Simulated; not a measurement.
An input:

Input:
```yaml
crystal:
  lattice:
    - [-2.3105183587, 2.3105183587, 6.1890623686]
    - [2.3105183587, -2.3105183587, 6.1890623686]
    - [2.3105183587, 2.3105183587, -6.1890623686]
  atoms:
    - { symbol: Sr, position: [0.9960801711, 0.9960801711, 0.0] }
    - { symbol: In, position: [0.2310426754, 0.7310426754, 0.5] }
    - { symbol: In, position: [0.7310426754, 0.2310426754, 0.5] }
    - { symbol: In, position: [0.3830882405, 0.3830882405, 0.0] }
    - { symbol: Au, position: [0.6005262376, 0.6005262376, 0.0] }
kpoints:
  mp_grid: { grid: [13, 13, 13] }
hamiltonian:
  xc: r2scan
  pseudopotentials: { kind: paw }
scf:
  occupations: { method: gaussian, width: 0.1 }
relax:
  f_tol: 0.01
  max_steps: 60
  cell: { stress_tol: 0.008 }
output: { eigenvalues: true }
```

### Question
How many symmetry operations and irreducible k-points will the run report?

### Answer
8 operations, 196 of 2197 k-points.

### Question
With a cutoff of 500 eV, how many plane waves at Γ?

### Answer
3347.

It took around 15 core-minutes (rough) on shared server cores.

Space group I4mm. The workflow started from a Materials Project entry (that database holds measured and hypothetical structures alike); the Crystallography Open Database copy checked does not list it. Whether it is the stable phase at ambient conditions was not checked. The r²SCAN relaxation kept the symmetry of its start; its stability against distortions is not shown here. Scalar-relativistic: spin–orbit coupling is off unless named, which matters more the heavier the elements.

Potentials: the later of the program's two PAW sets.

The program is a plane-wave DFT code.
